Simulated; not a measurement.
VAs$_{4}$Si$_{2}$:
```xyz
7
Lattice="3.6126 0.0000 0.0000 -1.8063 3.1286 0.0000 0.0000 0.0000 46.0000" Properties=species:S:1:pos:R:3 pbc="T T F"
As     0.0000     2.0858    18.1595
Si     1.8063     1.0429    19.2431
As     1.8063     1.0429    21.5732
V      0.0000     0.0000    23.0000
As     1.8063     1.0429    24.4268
Si     1.8063     1.0429    26.7569
As     0.0000     2.0858    27.8405
```
The run is spin-polarised; directions of the spins, atom by atom: 0 0 0 ↑ 0 0 0.
The layer is periodic in x and y and isolated along z.

Relaxed with r²SCAN+D4. Special points in fractions of this cell's reciprocal vectors: Γ (0.000, 0.000, 0.000); M (0.500, 0.000, 0.000); K (0.333, 0.333, 0.000).

Task: List the band energies nearest the valence-band maximum at these points for r²SCAN+D4 in a plane-wave PAW code.

Result: In eV from the valence-band maximum; about four levels below and three above (degenerate sets whole), none deeper than 8.9 eV; points with the same levels are listed once.

| k | below | above |
|---|---|---|
| Γ ↑ | -0.66 -0.66 -0.44 -0.44 -0.13 | 2.84 2.84 2.89 2.89 |
| M ↑ | -1.51 -1.04 -0.72 -0.62 | 0.76 0.97 1.69 |
| K ↑ | -1.86 -1.60 -1.60 0.00 | 0.15 1.00 2.00 |
| Γ ↓ | -0.60 -0.60 -0.06 -0.06 | 1.46 2.97 2.97 |
| M ↓ | -2.00 -1.26 -1.04 -0.56 | 0.64 1.97 2.06 |
| K ↓ | -2.49 -1.85 -1.55 -1.54 | 1.24 1.95 2.21 |

Space group P-6m2 (MA2Z4 (prismatic core, outer Z over the empty site)-type). The layer was typed in or built on a layer type; whether it exists free-standing was not checked. The r²SCAN+D4 relaxation kept the symmetry of its start; whether a distortion lowers the energy is not shown. Spin order of the final state: ferromagnetic, the only order run, not a proven ground state. The cell computed holds one magnetic atom, so no antiferromagnetic order was within reach. Other orbital occupations within this spin state were not tried. Spin–orbit coupling is left out wherever it is not named.

Potentials: the later of the program's two PAW sets.
